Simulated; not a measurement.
A starting guess for Sn4HSe8:

```xyz
13
Lattice="7.6220 0.0000 0.0000 -3.8110 6.6008 0.0000 0.0000 0.0000 6.4370" Properties=species:S:1:pos:R:3 pbc="T T T"
Sn     1.9055     5.5007     0.0000
Se     0.0000     0.0000     1.5300
Se     1.9055     1.1001     4.9070
Sn     0.0000     2.2003     0.0000
Se     1.9055     3.3004     1.5300
Se     3.8110     4.4006     4.9070
Sn    -1.9055     5.5007     0.0000
Se     3.8110     0.0000     1.5300
Se     5.7165     1.1001     4.9070
Sn     3.8110     2.2003     0.0000
Se    -1.9055     3.3004     1.5300
Se     0.0000     4.4006     4.9070
H      0.0000     0.0000     3.0000
```

**Question.** What pressure and largest force component does DFT-r²SCAN+D4 with PAW potentials find here?

**Answer.** 4.0 GPa and 1.38 eV/Å.

**Question.** Cell and atoms are relaxed under the start's symmetry. What changes?

**Answer.** The volume grows by 2.8 % and the energy changes by -42 meV/atom; space group P3m1. Structure at the end of this first relaxation, on a coarse k-mesh:
```xyz
13
Lattice="7.7840 0.0000 0.0000 -3.8920 6.7412 0.0000 0.0000 0.0000 6.3472" Properties=species:S:1:pos:R:3 pbc="T T T"
Sn     1.8478     5.5609    -0.0366
Se     0.0000     0.0000     1.5022
Se     1.8971     1.0953     4.8244
Sn     0.0000     2.3604    -0.0366
Se     1.9077     3.3927     1.5916
Se     3.8920     4.5505     4.8244
Sn    -1.8478     5.5609    -0.0366
Se     3.8920    -0.0442     1.5916
Se     5.8869     1.0953     4.8244
Sn     3.8920     2.2471     0.0470
Se    -1.9077     3.3927     1.5916
Se     0.0000     4.4941     4.6739
H      0.0000     0.0000     2.9858
```

The start of the workflow was typed in or built on a structure type; neither database checked (COD, Materials Project) lists it. Whether it is the stable phase at ambient conditions was not checked. The cell was relaxed with r²SCAN+D4 under the symmetry of its start; its stability against distortions is not shown here. Scalar-relativistic: spin–orbit coupling is off unless named, which matters more the heavier the elements.

Potentials: the earlier of the program's two PAW sets. The files were generated under PBE; for other functionals the program regenerates the frozen cores, and for LDA and PBEsol the local potential too.
